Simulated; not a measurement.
According to plane-wave PAW r²SCAN, ZnPd in the L1₀ or tetragonal B2 structure (P4/mmm) relaxes to a = 2.875 Å, c = 3.368 Å. Its formation energy from the elements is -600 meV/atom, with no fitted shifts.

Electronic character: metallic (no gap).

The first step of the workflow began from a Materials Project structure, measured or hypothetical; the Crystallography Open Database files this formula in space group No. 123, but the cells were not matched. Whether it is the stable phase at ambient conditions was not checked. The r²SCAN relaxation kept the symmetry of its start; its stability against distortions is not shown here. The run is not spin-polarised. Axis ratios of metals converge slowly with the k-mesh, so a and c are less sure than the volume. The references are the lowest solids computed at this level, not always the standard phases. Spin–orbit coupling is left out wherever it is not named.

Potentials: the later of the program's two PAW sets.
